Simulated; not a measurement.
Input file for the program:

Input:
```yaml
crystal:
  lattice:
    - [0.0, 2.154987643, 2.154987643]
    - [2.154987643, 0.0, 2.154987643]
    - [2.154987643, 2.154987643, 0.0]
  atoms:
    - { symbol: Be, position: [0.75, 0.75, 0.75] }
    - { symbol: Be, position: [0.25, 0.25, 0.25] }
    - { symbol: C, position: [0.0, 0.0, 0.0] }
kpoints:
  mp_grid: { grid: [11, 11, 11] }
basis: { xc_grid: 2 }
hamiltonian:
  xc: pbesol
  pseudopotentials: { paw: { folder: ./paw }, kind: paw }
scf:
  occupations: { method: gaussian, width: 0.01 }
relax:
  f_tol: 0.002
  max_steps: 60
  cell: { stress_tol: 0.03 }
output: { eigenvalues: true }
```

Output (shortened):

```
Pseudopotential: Be, paw, valence charge 2
Pseudopotential: C, paw, valence charge 4
Functional definition: PBEsol
Crystal: 3 atoms, lattice volume = 20.015 Å³
Basis set: ecut = 420 eV, 387 PW (Γ), exchange–correlation on 48×48×48 points (8 copies of the dense FFT grid, shifted against one another)
Bands: 8, of which v1, the nominal top of the filled ones, is band 4 counted from 1 (3 counted from 0)
Symmetry: 48 space group operations
Space group: Fm-3m (ITA 225), of the structure as read, at distance tolerance 2.7e-5 Å
k-points: 56 of 1331
SCF iter   1: F=—  HF=-428.846869 eV  |F-HF|=—  |Δ(HF+E_count)|=         —  Δρ=8.93e-2  dr2=2.13e0  ethr=3.10e-3  ⟨swp⟩=5.8  Hψ=3270  notcnv=0
preconditioner: auto → none
SCF iter   2: F=—  HF=-428.213138 eV  |F-HF|=—  |Δ(HF+E_count)|=   6.34e-1  Δρ=3.40e-2  dr2=1.59e-1  ethr=3.10e-3  ⟨swp⟩=2.1  Hψ=1327  notcnv=0
SCF iter   3: F=—  HF=-428.176031 eV  |F-HF|=—  |Δ(HF+E_count)|=   3.71e-2  Δρ=1.25e-2  dr2=2.32e-2  ethr=1.98e-3  ⟨swp⟩=2.8  Hψ=847  notcnv=0
SCF iter   4: F=—  HF=-428.174220 eV  |F-HF|=—  |Δ(HF+E_count)|=   1.81e-3  Δρ=1.89e-3  dr2=5.89e-4  ethr=2.90e-4  ⟨swp⟩=2.0  Hψ=617  notcnv=0
SCF iter   5: F=—  HF=-428.174248 eV  |F-HF|=—  |Δ(HF+E_count)|=   2.87e-5  Δρ=1.67e-4  dr2=4.63e-6  ethr=7.36e-6  ⟨swp⟩=2.0  Hψ=572  notcnv=0
SCF iter   6: F=—  HF=-428.174232 eV  |F-HF|=—  |Δ(HF+E_count)|=   1.66e-5  Δρ=8.04e-6  dr2=5.58e-9  ethr=1.25e-9  ⟨swp⟩=3.0  Hψ=1655  notcnv=0
SCF iter   7: F=-428.174232 eV  HF=-428.174232 eV  |F-HF|=1.13e-10  |Δ(HF+E_count)|=   1.91e-9  Δρ=1.13e-6  dr2=1.96e-10  ethr=6.97e-11  ⟨swp⟩=1.7  Hψ=1321  notcnv=0
SCF 1 converged in 7 iterations: F = -428.174232 eV  dr2 = 1.96e-10
relax step   1: F+E_penalty+E_count = -428.17423165 eV  Δ(F+E_penalty+E_count) = +0.000e0 eV  max|allowed force component| = 3.084e-17 eV/Å  Δτ_max = 0.0000 Å  P = -0.002 GPa  Ω = 20.015 Å³  (7 SCF iters, dr2 threshold 1.00e-7 eV, accepted)
Crystal: 3 atoms, lattice volume = 20.015 Å³
iter 1 solved again at ethr=1.18e-8 eV; its pass at ethr=3.10e-3 eV (dr2=9.40e-7 eV) is discarded
SCF iter   1: F=—  HF=-428.174250 eV  |F-HF|=—  |Δ(HF+E_count)|=         —  Δρ=1.16e-6  dr2=1.78e-10  ethr=1.18e-8  ⟨swp⟩=3.1  Hψ=4781  notcnv=0
preconditioner: auto → none
SCF iter   2: F=—  HF=-428.174232 eV  |F-HF|=—  |Δ(HF+E_count)|=   1.84e-5  Δρ=4.91e-7  dr2=3.57e-11  ethr=2.22e-12  ⟨swp⟩=2.3  Hψ=707  notcnv=0
SCF iter   3: F=—  HF=-428.174232 eV  |F-HF|=—  |Δ(HF+E_count)|=  1.99e-12  Δρ=2.93e-7  dr2=1.96e-11  ethr=1.00e-12  ⟨swp⟩=5.0  Hψ=1554  notcnv=0
SCF iter   4: F=-428.174232 eV  HF=-428.174232 eV  |F-HF|=3.41e-13  |Δ(HF+E_count)|=  5.91e-12  Δρ=8.30e-8  dr2=1.02e-12  ethr=1.00e-12  ⟨swp⟩=4.9  Hψ=1441  notcnv=0
SCF 2 converged in 4 iterations: F = -428.174232 eV  dr2 = 1.02e-12
relax step   2: F+E_penalty+E_count = -428.17423165 eV  Δ(F+E_penalty+E_count) = -5.610e-11 eV  max|allowed force component| = 2.159e-17 eV/Å  Δτ_max = 0.0000 Å  P = -0.002 GPa  Ω = 20.015 Å³  stress off target by 1.69e-3 GPa  SCF on the basis re-selected at …
basis re-selected at this cell: Δ(F+E_penalty+E_count) = -5.610e-11 eV, ΔP =  0.000 GPa vs the last step
the relaxation is at rest under the 48 symmetry operations that the run kept from its start: a minimum is not shown …
SCF converged after 4 iterations
Stability not checked: this state was not tested for a lower state beside it, because too few of the mixer's solves of this state at the end of the SCF gave a …
Free energy (F): -428.174232 eV
Harris-Foulkes:  -428.174232 eV  (|F-HF|=3.41e-13)
Internal energy: -428.174232 eV  (E = F + TS)
E sigma→0 (E₀):  -428.174232 eV
Fermi energy:    10.284968 eV
--- Per-component energies (eV) ---
  E_band       = 25.647205
  E_kinetic    = 133.953649
  E_local      = -79.486845  (includes V_loc(G=0)·N_el)
  E_nonlocal   = 30.433626
  E_hartree    = 26.705311
  E_xc         = -89.149470
  E_vxc        = -101.828172  (∫ρ·V_xc dr)
  E_paw        = -209.422608  (= ΣΔE_a)
  E_vpaw       = -10.835683  (= ΣTr[D̂ρ^β])
  E_aug_tail   = 0.000014  (compensation charges beyond the density's cutoff)
  E_ewald      = -241.248072
  E_core_change = 0.040163  (= ΣΔE_core)
  E_smearing   =  0.000000  (= −TS)
  E_closure    = 0.000000  (closes the sum)
  Σ components = -428.174232   (vs F -428.174232, Δ=0.00e0)
  [band-id]    e_kinetic+e_local+e_nonlocal+2·e_hartree+e_vxc+e_vpaw+e_augmentation_tail = 25.647212   (vs E_band 25.647205, Δ=6.67e-6)
--- Forces (eV/Å), atoms counted from 1 ---
  atom   1  Be     0.00000000     0.00000000     0.00000000
  atom   2  Be     0.00000000     0.00000000     0.00000000
  atom   3  C      0.00000000     0.00000000     0.00000000
  max |Σ_I F_I| component: 4.63e-17 eV/Å
--- Stress (GPa, compression-positive) ---
       -0.001687       0.000000       0.000000
        0.000000      -0.001687       0.000000
        0.000000       0.000000      -0.001687
  P = ⅓ Tr σ = -0.0017 GPa (-0.017 kbar)
--- Band table (eV; the first three rows and the last of 56) ---
  k-point 0: bands = ["-5.4215", "9.6974", "9.6974", "9.6974", "13.8214", "13.8214", "13.8214", "16.5416"]
  k-point 1: bands = ["-5.2885", "8.5490", "9.4345", "9.4345", "14.2034", "14.2034", "14.5684", "16.8440"]
  k-point 2: bands = ["-4.8934", "6.4376", "8.9006", "8.9006", "14.9114", "14.9114", "15.4827", "17.6696"]
  k-point 55: bands = ["-1.4745", "2.9503", "3.6359", "4.4022", "15.0300", "17.9836", "19.1745", "19.8871"]
--- Relaxed structure (1 steps of the walk, 1 accepted, 1 SCFs on fresh bases) ---
  F+E_penalty+E_count = -428.17423165 eV   max|allowed force component| = 2.159e-17 eV/Å   (the final SCF, on the basis selected at the relaxed cell)
  cell:  # Å, volume = 20.0154 Å³
    - [0.0, 2.154987643, 2.154987643]
    - [2.154987643, 0.0, 2.154987643]
    - [2.154987643, 2.154987643, 0.0]
  atoms:
    - { symbol: Be, position: [0.75, 0.75, 0.75] }
    - { symbol: Be, position: [0.25, 0.25, 0.25] }
    - { symbol: C, position: [0.0, 0.0, 0.0] }
```

Cost: very roughly 4 core-seconds on shared cores.

Symmetry was held in the PBEsol relaxation.

Potentials: the earlier of the program's two PAW sets. The files were generated under PBE; for other functionals the program regenerates the frozen cores, and for LDA and PBEsol the local potential too.

The program is a plane-wave DFT code.
